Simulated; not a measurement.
**Is this SnTe3As stable against decomposition?**

Level of theory: DFT PBE, scalar-relativistic, plane waves, PAW. Settings: cutoff 420 eV, Γ-centred meshes spaced at most about 0.3 Å⁻¹, and about 0.25 Å⁻¹ or finer for metals (2π included), Gaussian smearing. No spin polarisation.

The zero of energy is the elements' standard structures at the same level; no fitted shifts are applied. The references include grey tin.

All energies are static (0 K, no zero-point motion). No dispersion correction is applied, so the spacing and binding between layers, chains or molecules are poorly described (Te3As2 C2/m). These runs have no spin–orbit coupling, which can matter for Te. The reference forms of As and Te are held partly by dispersion forces, which this level lacks.

The competitors are the elements and 6 reference phases of this chemical system (from databases or known types: Sn3As4, Sn4As3, SnAs, SnTe, Te3As2, TeAs2), relaxed at the same level; other known phases may be missing.

The candidate was reached from: TlVCl3 type (P6_3/mmc).

```cif
data_structure
_symmetry_space_group_name_H-M 'P6_3/mmc'
_symmetry_Int_Tables_number 194
_cell_length_a 7.2955
_cell_length_b 7.2955
_cell_length_c 6.6336
_cell_angle_alpha 90.000
_cell_angle_beta 90.000
_cell_angle_gamma 120.000
_cell_volume 305.77
loop_
_atom_site_label
_atom_site_type_symbol
_atom_site_symmetry_multiplicity
_atom_site_Wyckoff_symbol
_atom_site_fract_x
_atom_site_fract_y
_atom_site_fract_z
_atom_site_occupancy
Sn1 Sn 2 d 0.66667 0.33333 0.25000 1
Te1 Te 6 h 0.36007 0.18004 0.75000 1
As1 As 2 a 0.00000 0.00000 0.50000 1
```

**Question.** Into what would it decompose?

**Answer.** Its formation energy is 0.172 eV/atom. The lowest competing mixture at this composition is this:

| phase | space group | source | share of atoms | ΔE_f (eV/atom) |
| --- | --- | --- | --- | --- |
| Te | - | element | 0.1000 | 0.000 |
| Te3As2 | C2/m (No. 12) | COD | 0.5000 | -0.016 |
| SnTe | Fm-3m (No. 225) | Materials Project | 0.4000 | -0.288 |

The mixture lies at -0.123 eV/atom, and the candidate lies 0.29 eV/atom above it (0.30 eV/atom from unrounded values). The candidate matches no cell in the subsets of the Crystallography Open Database and the Materials Project at hand. A phase this far over the hull is unlikely to be made.
